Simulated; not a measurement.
# ThS, relaxed from a CuPt-type start to space group Fm-3m (read at 0.02 Å)

Level of theory: DFT, PBEsol, scalar-relativistic, no spin polarisation; plane waves to 420 eV with PAW datasets, Γ-centred 10×10×10 mesh, 0.05 eV Gaussian smearing. The datasets are the program's generated set soft_2.

```yaml
crystal:
  lattice:
    - [1.99908, 1.15417, 3.26143]
    - [-1.99908, 1.15417, 3.26143]
    - [0.00000, -2.30834, 3.26143]
  atoms:
    - { symbol: Th, position: [0.50000, 0.50000, 0.50000] }
    - { symbol: S, position: [0.00000, 0.00000, 0.00000] }
```

The start was a prototype's sites filled with these elements; the Crystallography Open Database holds the compound in this structure.

Path: Γ–T–H2 | H0–L–Γ–S0 | S2–F–Γ, with Γ = (0.000, 0.000, 0.000), T = (0.500, 0.500, 0.500), H2 = (0.750, 0.250, 0.500), H0 = (0.500, -0.250, 0.250), L = (0.500, 0.000, 0.000), S0 = (0.375, -0.375, 0.000), S2 = (0.625, 0.000, 0.375), F = (0.500, 0.000, 0.500) in reciprocal vectors of the calculation's cell.

Bands as a text map, energy in eV from the Fermi level (dashes), each leg drawn with the same width:
```
  2.79 |  **   **             ***  **     *                 *  
  2.57 |**********           ***************              *****
  2.36 |     *********************          **************  *  
  2.14 |    *        *****        * *      *              *    
  1.93 |     ***********************       **************      
  1.71 |  ***     ***********      *     **   *****      * *   
  1.50 |   *       **     *         *        *    *******      
  1.29 |  *       *        *        **   *  *  *****     ** ** 
  1.07 | **   ****          *****    *     *  ****        *    
  0.86 |**                   *   *   **** * **             ****
  0.64 |*    *   *                *   ****    *            ****
  0.43 |    *  ** *         *****         * *                  
  0.21 |      *  *         **      *         *                 
  0.00 |---*------**-------*-----*---------*----------------*--
 -0.21 |     *     **     *         *    **                    
 -0.43 |  *         ******        *  *   *  *                * 
 -0.64 |**  *                      *  ***                     *
 -0.86 |  **                        **   * *                 * 
 -1.07 |                                  *   *                
 -1.29 |                                                       
 -1.50 |                                       **           *  
 -1.71 |                                                       
 -1.93 |                                         *         *   
 -2.14 |                                          *            
 -2.36 |                                                  *    
 -2.57 |                                           *           
 -2.79 |                                            *    *     
 -3.00 |                                             ****      
        Γ      T      HH       L       Γ       SS      F      Γ
```

Q: By these bands, is it a metal or an insulator, and if it has a gap, where are the band edges on this path?

A: A metal: bands cross the Fermi level.

A formal count (Th⁴⁺, S²⁻) leaves 2 electrons a formula unit beyond the anions' closed shells. They go into the bands above the anion p states, which fits the metal found.

No spin–orbit coupling, a notable omission for heavy elements.

The PBEsol single point behind this (2 atoms in its input) needed 14 s (wall time) on 4 threads (processor not recorded). The program was a development build.
